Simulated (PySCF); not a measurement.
A molecule has these computed properties:

| Quantity | Value |
|---|---|
| orbital gap (r2SCAN/def2-TZVP, PySCF; gas phase, geometry PBE0-D3(BJ)/def2-SVP) | 7.38 eV |
| orbital gap (PBE/def2-TZVP, PySCF; gas phase, geometry PBE0-D3(BJ)/def2-SVP) | 6.37 eV |
| highest occupied level (r2SCAN/def2-TZVP, PySCF; gas phase, geometry PBE-D3(BJ)/def2-SVP) | -6.35 eV |
| orbital gap (r2SCAN/def2-TZVP, PySCF; gas phase, geometry PBE-D3(BJ)/def2-SVP) | 7.32 eV |
| highest occupied level (r2SCAN/def2-TZVP, PySCF; gas phase, geometry PBE0-D3(BJ)/def2-SVP) | -6.35 eV |
| highest occupied level (PBE/def2-TZVP, PySCF; gas phase, geometry PBE0-D3(BJ)/def2-SVP) | -6.01 eV |

Which substance is it?
A) HCl2FOSn (SMILES [OH][Sn]([F])([Cl])[Cl])
B) C4H10O2 (SMILES COCC(C)O)
C) C2H3AlFNO2 (SMILES C[O][Al]([F])[N]=C=O)
D) C5H8S (SMILES C#C[C@H](C)SC)

B, C4H10O2 (SMILES COCC(C)O). The others differ: HCl2FOSn (SMILES [OH][Sn]([F])([Cl])[Cl]) has orbital gap 3.92 eV (PBE/def2-TZVP, PySCF; gas phase, geometry B3LYP-D3(BJ)/def2-SVP) and highest occupied level -8.11 eV (PBE/def2-TZVP, PySCF; gas phase, geometry B3LYP-D3(BJ)/def2-SVP); C2H3AlFNO2 (SMILES C[O][Al]([F])[N]=C=O) has highest occupied level -7.14 eV (PBE/def2-TZVP, PySCF; gas phase, geometry B3LYP-D3(BJ)/def2-SVP) and orbital gap 5.44 eV (PBE/def2-TZVP, PySCF; gas phase, geometry B3LYP-D3(BJ)/def2-SVP); C5H8S (SMILES C#C[C@H](C)SC) has orbital gap 4.52 eV (PBE/def2-TZVP, PySCF; gas phase, geometry r2SCAN-D4/def2-SVP) and highest occupied level -5.24 eV (PBE/def2-TZVP, PySCF; gas phase, geometry r2SCAN-D4/def2-SVP).
